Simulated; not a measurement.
NbCuN₂:
```xyz
4
Lattice="1.5607 0.9011 5.7667 -1.5607 0.9011 5.7667 0.0000 -1.8021 5.7667" Properties=species:S:1:pos:R:3 pbc="T T T"
Nb     0.0000     0.0000     8.6500
Cu     0.0000     0.0000     0.0000
N      0.0000     0.0000     1.8217
N      0.0000     0.0000    15.4784
```

PBEsol in a plane-wave PAW code gives a gap of 0.14 eV without spin–orbit coupling, maximum at T, minimum at L.

Task: What happens when spin–orbit coupling is switched on?

Result: The gap decreases by 0.04 eV, to 0.10 eV; maximum at T, minimum at L.

Task: Give the electron effective mass with spin–orbit coupling.

Result: 0.12, 0.29, 1.0 mₑ (principal values).

Task: Give the hole effective mass with spin–orbit coupling.

Result: 0.17, 0.17, 0.54 mₑ (principal values).

Space group R-3m. The start of the workflow was typed in or built on a structure type; neither database checked (COD, Materials Project) lists it. Its standing as an ambient phase is unchecked. Symmetry was held in the PBEsol relaxation; of distortions, only those at the zone centre were tested. The workflow began spin-polarised and lost its moments.

Potentials: the earlier of the program's two PAW sets. The files were generated under PBE; for other functionals the program regenerates the frozen cores, and for LDA and PBEsol the local potential too.
